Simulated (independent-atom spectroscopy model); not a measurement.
MgCd₃: X-ray fluorescence

Material: MgCd₃, density 7.073 g/cm³ (from a cell in the Crystallography Open Database). Calculated with the Sherman equation for a thick sample under monochromatic light: primary fluorescence only, ideal detector. Only a fixed set of main lines is modelled (Kα, Kβ; from Sc Lℓ, Lη, Lα, Lβ1-4,6,15, Lγ1-3; from Gd Mα and Mβ, which are rough), and Siegbahn partners within 80 eV are merged at their weighted mean. Lines under 1 keV or 0.3 % are left out.

Input settings:

```yaml
task: "xrf"
elements: ["Mg", "Cd"]
counts: [1, 3]
density: 7.073   # g/cm^3
photon_energy: 17.479   # keV
incidence_angle: 60   # deg
take_off_angle: 40   # deg
```

Conditions: 17.479 keV photons, incidence 60°, take-off 40° from the surface.

| energy (keV) | assignment | relative intensity | depth (μm) |
| --- | --- | --- | --- |
| 2.767 | Cd Lℓ | 2.8 | 1.3 |
| 2.957 | Cd Lη | 1.0 | 1.5 |
| 3.133 | Cd Lα1,2 | 100.0 | 1.8 |
| 3.317 | Cd Lβ1 | 45.7 | 2.0 |
| 3.389 | Cd Lβ3,4 | 25.6 | 2.1 |
| 3.430 | Cd Lβ6 | 0.90 | 2.2 |
| 3.528 | Cd Lβ2,15 | 13.4 | 2.4 |
| 3.718 | Cd Lγ1 | 2.1 | 0.91 |
| 3.951 | Cd Lγ2,3 | 1.7 | 0.78 |

The depth is the 1/e sampling depth of each line in this geometry.

No peak is listed for Mg: its lines are not excited, lie outside the range or fall under the cut.
